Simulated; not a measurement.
## A decomposition energy, worked out: BiBr2

All numbers below come from DFT PBE, scalar-relativistic, plane waves, PAW. Settings: cutoff 420 eV, Γ-centred meshes spaced at most about 0.3 Å⁻¹, and about 0.25 Å⁻¹ or finer for metals (2π included), Gaussian smearing. No spin polarisation.

Formation energies are uncorrected and refer to the elements' standard structures at the same level. The references include crystalline Br.

All energies are static (0 K, no zero-point motion). No dispersion correction is applied, so the spacing and binding between layers, chains or molecules are poorly described (BiBr3 C2/m). Spin–orbit coupling, which can matter for Bi, is left out. In BiBr2 Fm-3m an odd number of electrons in the primitive cell allows no gap without spin; a larger cell or a magnetic state could open one. The reference form of Br is held partly by dispersion forces, which this level lacks.

A trial structure of BiBr2 (reached from: random cell; relaxed: space group Fm-3m (No. 225), a = 7.350 Å) has a formation energy of -0.324 eV/atom. At its composition the lowest mixture among the elements and 2 reference phases computed alike (known compounds that weren't computed, and may change it: Bi6Br7) consists of these:

| phase | source | ΔE_f (eV/atom) |
| --- | --- | --- |
| Bi (solid) | element | -0.002 |
| BiBr3 (C2/m) | COD | -0.772 |

The lowest database cell of Bi (-0.002) lies slightly below the reference, hence the non-zero entry.

Question: Write the balanced decomposition and find its energy per atom, per formula unit and per mole of formula units.

Answer: Balancing Bi and Br gives 3 BiBr2 → Bi + 2 BiBr3. The left side holds 9 atoms, and the products take 1/9 (Bi) and 8/9 (BiBr3) of them. The mixture therefore lies at 1/9 × (-0.002) + 8/9 × (-0.772) = -0.686 eV/atom. The reaction energy is -0.686 − (-0.324) = -0.362 eV/atom. Times 3 atoms that is -1.086 eV per BiBr2, and times 96.485 it is -105 kJ per mole of BiBr2. Decomposition is downhill, so the trial structure is unstable against this mixture.
